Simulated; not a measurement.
Input:

Input:
```yaml
crystal:
  lattice:
    - [4.0545134042, 0.0, 0.0]
    - [-2.0272567021, 3.511311608, 0.0]
    - [0.0, 0.0, 37.0]
  periodic: [true, true, false]
  atoms:
    - { symbol: Si, position: [0.3333333333, 0.6666666667, 0.4904288669] }
    - { symbol: Si, position: [0.6666666667, 0.3333333333, 0.5095711331] }
    - { symbol: Br, position: [0.3333333333, 0.6666666667, 0.4296351131] }
    - { symbol: Br, position: [0.6666666667, 0.3333333333, 0.5703648869] }
kpoints:
  mp_grid: { grid: [12, 12, 1] }
basis: { xc_grid: 2 }
hamiltonian:
  xc: pbe
  pseudopotentials: { kind: paw }
scf:
  occupations: { method: gaussian, width: 0.005 }
relax:
  f_tol: 0.005
  max_steps: 150
output:
  eigenvalues: true
  stress: true
  write_potential: true
  volumetric_format: []
```

Output (shortened):

```
WARN output.stress: scf.convergence.dr2_threshold = 2.5e-8 eV (the default of a walk held to its f_tol) is looser than the 4e-10 eV advised for a printed …
Pseudopotential: Si, paw, valence charge 4
Pseudopotential: Br, paw, valence charge 7
Functional definition: PBE
Crystal: 4 atoms, lattice volume = 526.756 Å³
Basis set: ecut = 420 eV, 10299 PW (Γ), exchange–correlation on 60×60×500 points (8 copies of the dense FFT grid, shifted against one another)
Bands: 15, of which v1, the nominal top of the filled ones, is band 11 counted from 1 (10 counted from 0)
Symmetry: 12 space group operations
Space group: P-3m1 (ITA 164), of the structure as read, at distance tolerance 8.1e-5 Å
k-points: 19 of 144
SCF iter   1: F=—  HF=-6839.691476 eV  |F-HF|=—  |Δ(HF+E_count)|=         —  Δρ=6.71e-4  dr2=3.23e-3  ethr=1.77e-3  ⟨swp⟩=13.7  Hψ=3068  notcnv=0
preconditioner: auto → Resta (q_TF=auto, 1.607 Å⁻¹)
SCF iter   2: F=—  HF=-6839.691329 eV  |F-HF|=—  |Δ(HF+E_count)|=   1.47e-4  Δρ=3.11e-4  dr2=9.69e-4  ethr=1.47e-5  ⟨swp⟩=4.8  Hψ=1013  notcnv=0
SCF iter   3: F=—  HF=-6839.691749 eV  |F-HF|=—  |Δ(HF+E_count)|=   4.21e-4  Δρ=1.93e-4  dr2=8.45e-4  ethr=4.40e-6  ⟨swp⟩=3.9  Hψ=652  notcnv=0
SCF iter   4: F=—  HF=-6839.691609 eV  |F-HF|=—  |Δ(HF+E_count)|=   1.41e-4  Δρ=4.29e-5  dr2=1.78e-5  ethr=3.84e-6  ⟨swp⟩=3.1  Hψ=522  notcnv=0
SCF iter   5: F=—  HF=-6839.691462 eV  |F-HF|=—  |Δ(HF+E_count)|=   1.47e-4  Δρ=1.47e-5  dr2=1.48e-6  ethr=8.07e-8  ⟨swp⟩=2.7  Hψ=615  notcnv=0
SCF iter   6: F=-6839.691462 eV  HF=-6839.691462 eV  |F-HF|=4.82e-9  |Δ(HF+E_count)|=   3.32e-7  Δρ=3.47e-6  dr2=1.17e-7  ethr=2.84e-9  ⟨swp⟩=17.0  Hψ=3317  notcnv=0
SCF 1 converged in 6 iterations: F = -6839.691462 eV  dr2 = 1.17e-7
relax step   1: F+E_penalty+E_count = -6839.69146203 eV  Δ(F+E_penalty+E_count) = +0.000e0 eV  max|allowed force component| = 1.612e-1 eV/Å  Δτ_max = 0.0000 Å  (6 SCF iters, dr2 threshold 6.25e-7 eV, accepted)
Crystal: 4 atoms, lattice volume = 526.756 Å³
iter 1 solved again at ethr=7.19e-6 eV; its pass at ethr=3.10e-3 eV (dr2=1.58e-3 eV) is discarded
SCF iter   1: F=—  HF=-6839.692499 eV  |F-HF|=—  |Δ(HF+E_count)|=         —  Δρ=6.12e-4  dr2=1.63e-3  ethr=7.19e-6  ⟨swp⟩=4.2  Hψ=1624  notcnv=0
preconditioner: auto → Resta (q_TF=auto, 1.607 Å⁻¹)
SCF iter   2: F=—  HF=-6839.692163 eV  |F-HF|=—  |Δ(HF+E_count)|=   3.36e-4  Δρ=3.23e-4  dr2=3.51e-4  ethr=7.19e-6  ⟨swp⟩=4.1  Hψ=570  notcnv=0
SCF iter   3: F=—  HF=-6839.692029 eV  |F-HF|=—  |Δ(HF+E_count)|=   1.34e-4  Δρ=6.44e-5  dr2=8.19e-5  ethr=1.59e-6  ⟨swp⟩=2.1  Hψ=542  notcnv=0
SCF iter   4: F=—  HF=-6839.692014 eV  |F-HF|=—  |Δ(HF+E_count)|=   1.55e-5  Δρ=2.29e-5  dr2=6.46e-6  ethr=3.72e-7  ⟨swp⟩=3.2  Hψ=600  notcnv=0
SCF iter   5: F=-6839.692014 eV  HF=-6839.692013 eV  |F-HF|=6.91e-8  |Δ(HF+E_count)|=   4.33e-7  Δρ=6.88e-6  dr2=2.77e-7  ethr=7.39e-9  ⟨swp⟩=17.8  Hψ=3416  notcnv=0
SCF 2 converged in 5 iterations: F = -6839.692014 eV  dr2 = 2.77e-7
relax step   2: F+E_penalty+E_count = -6839.69201356 eV  Δ(F+E_penalty+E_count) = -5.515e-4 eV  max|allowed force component| = 6.364e-2 eV/Å  Δτ_max = 0.0190 Å  (5 SCF iters, dr2 threshold 1.62e-6 eV, accepted)
Crystal: 4 atoms, lattice volume = 526.756 Å³
SCF iter   1: F=—  HF=-6839.693424 eV  |F-HF|=—  |Δ(HF+E_count)|=         —  Δρ=3.28e-4  dr2=4.25e-4  ethr=1.93e-5  ⟨swp⟩=4.4  Hψ=1027  notcnv=0
preconditioner: auto → Resta (q_TF=auto, 1.607 Å⁻¹)
SCF iter   2: F=—  HF=-6839.693329 eV  |F-HF|=—  |Δ(HF+E_count)|=   9.49e-5  Δρ=1.50e-4  dr2=8.17e-5  ethr=1.93e-6  ⟨swp⟩=2.8  Hψ=704  notcnv=0
SCF iter   3: F=—  HF=-6839.693166 eV  |F-HF|=—  |Δ(HF+E_count)|=   1.63e-4  Δρ=6.23e-5  dr2=3.48e-5  ethr=3.71e-7  ⟨swp⟩=3.2  Hψ=588  notcnv=0
SCF iter   4: F=—  HF=-6839.693160 eV  |F-HF|=—  |Δ(HF+E_count)|=   5.65e-6  Δρ=1.13e-5  dr2=5.97e-7  ethr=1.58e-7  ⟨swp⟩=2.6  Hψ=462  notcnv=0
SCF iter   5: F=-6839.693160 eV  HF=-6839.693160 eV  |F-HF|=1.68e-8  |Δ(HF+E_count)|=   1.13e-7  Δρ=2.75e-6  dr2=3.11e-8  ethr=1.15e-9  ⟨swp⟩=16.2  Hψ=3233  notcnv=0
SCF 3 converged in 5 iterations: F = -6839.693160 eV  dr2 = 3.11e-8
relax step   3: F+E_penalty+E_count = -6839.69316034 eV  Δ(F+E_penalty+E_count) = -1.147e-3 eV  max|allowed force component| = 6.560e-3 eV/Å  Δτ_max = 0.0109 Å  (5 SCF iters, dr2 threshold 2.53e-7 eV, accepted)
Crystal: 4 atoms, lattice volume = 526.756 Å³
SCF iter   1: F=—  HF=-6839.693296 eV  |F-HF|=—  |Δ(HF+E_count)|=         —  Δρ=9.94e-6  dr2=1.36e-6  ethr=1.15e-8  ⟨swp⟩=3.3  Hψ=935  notcnv=0
preconditioner: auto → Resta (q_TF=auto, 1.607 Å⁻¹)
SCF iter   2: F=—  HF=-6839.693163 eV  |F-HF|=—  |Δ(HF+E_count)|=   1.32e-4  Δρ=4.50e-6  dr2=2.76e-7  ethr=6.20e-9  ⟨swp⟩=2.9  Hψ=713  notcnv=0
SCF iter   3: F=-6839.693163 eV  HF=-6839.693163 eV  |F-HF|=9.68e-10  |Δ(HF+E_count)|=   5.26e-8  Δρ=2.53e-6  dr2=1.97e-8  ethr=1.14e-10  ⟨swp⟩=11.4  Hψ=2931  notcnv=0
SCF 4 converged in 3 iterations: F = -6839.693163 eV  dr2 = 1.97e-8
relax step   4: F+E_penalty+E_count = -6839.69316334 eV  Δ(F+E_penalty+E_count) = -3.004e-6 eV  max|allowed force component| = 2.527e-3 eV/Å  Δτ_max = 0.0003 Å  (3 SCF iters, accepted)
WARN: The output density's exchange-correlation potential varies sharply where the density is thin …
the relaxation is at rest under the 12 symmetry operations that the run kept from its start: a minimum is not shown …
SCF converged after 3 iterations
Stability not checked: this state was not tested for a lower state beside it, because too few of the mixer's solves of this state at the end of the SCF gave a …
Free energy (F): -6839.693163 eV
Harris-Foulkes:  -6839.693163 eV  (|F-HF|=9.68e-10)
Internal energy: -6839.693163 eV  (E = F + TS)
E sigma→0 (E₀):  -6839.693163 eV
Fermi energy:    -5.060581 eV
--- Per-component energies (eV) ---
  E_band       = -246.179878
  E_kinetic    = 344.266994
  E_local      = -21387.308695  (includes V_loc(G=0)·N_el)
  E_nonlocal   = 191.393001
  E_hartree    = 10465.500760
  E_xc         = -637.055936
  E_vxc        = -297.508246  (∫ρ·V_xc dr)
  E_paw        = -5518.636378  (= ΣΔE_a)
  E_vpaw       = -28.024017  (= ΣTr[D̂ρ^β])
  E_aug_tail   = 0.000013  (compensation charges beyond the density's cutoff)
  E_ewald      = 9702.147077
  E_smearing   =  0.000000  (= −TS)
  E_closure    = 0.000000  (closes the sum)
  Σ components = -6839.693163   (vs F -6839.693163, Δ=0.00e0)
  [band-id]    e_kinetic+e_local+e_nonlocal+2·e_hartree+e_vxc+e_vpaw+e_augmentation_tail = -246.179429   (vs E_band -246.179878, Δ=4.50e-4)
--- Forces (eV/Å), atoms counted from 1 ---
  atom   1  Si     0.00000000     0.00000000    -0.00252717
  atom   2  Si     0.00000000     0.00000000     0.00252717
  atom   3  Br     0.00000000     0.00000000     0.00177816
  atom   4  Br     0.00000000     0.00000000    -0.00177816
  max |Σ_I F_I| component: 6.51e-19 eV/Å
--- 2D stress c σ (N/m, compression-positive) ---
       -1.324434       0.000000       0.000000
        0.000000      -1.324434       0.000000
        0.000000       0.000000       0.000000
  P = ½ c Tr σ = -1.3244 N/m
--- Band table (eV; the first three rows and the last of 19) ---
  k-point 0: bands = ["-20.5453", "-20.4225", "-15.4619", "-11.0533", "-8.8902", "-7.6124", "-7.6124", "-7.1124", "-7.1124", "-5.5877", "-5.5877", "-4.5335", "-3.1007", "-2.3021", "-2.3021"]
  k-point 1: bands = ["-20.5298", "-20.4111", "-15.4005", "-11.0540", "-8.9008", "-7.9120", "-7.6806", "-7.2190", "-7.1319", "-6.0094", "-5.6607", "-4.1122", "-2.9471", "-2.2937", "-2.0624"]
  k-point 2: bands = ["-20.4868", "-20.3798", "-15.2179", "-11.0824", "-8.9491", "-8.5767", "-7.8532", "-7.4843", "-7.1887", "-6.6188", "-5.8255", "-3.7077", "-2.9183", "-1.6950", "-1.4285"]
  k-point 18: bands = ["-20.2486", "-20.2486", "-13.0625", "-13.0625", "-9.7406", "-9.3545", "-9.3545", "-8.2242", "-7.7288", "-7.7288", "-7.1705", "-1.9190", "-1.9190", "-0.7592", "0.1101"]
--- Relaxed structure (4 steps of the walk, 4 accepted, 0 SCFs on fresh bases) ---
  F+E_penalty+E_count = -6839.69316334 eV   max|allowed force component| = 2.527e-3 eV/Å
  cell:  # Å, volume = 526.7564 Å³
    - [4.054513404187458, 0.0, 0.0]
    - [-2.027256702093729, 3.5113116080108617, 0.0]
    - [0.0, 0.0, 37.0]
  atoms:
    - { symbol: Si, position: [0.3333333333333333, 0.6666666666666666, 0.4907306103313413] }
    - { symbol: Si, position: [0.6666666666666666, 0.3333333333333333, 0.5092693896686589] }
    - { symbol: Br, position: [0.3333333333333333, 0.6666666666666666, 0.42984070045060374] }
    - { symbol: Br, position: [0.6666666666666666, 0.3333333333333333, 0.5701592995493964] }
```

Cost: roughly 40 core-seconds on shared cores.

This run is a variant of the relaxed cell: strain +2 % along x, +2 % along y, atoms relaxed.

The layer was typed in or built on a layer type; whether it exists free-standing was not checked. The strained cell keeps its size and symmetry.

Potentials: the later of the program's two PAW sets.

The program is a plane-wave DFT code.
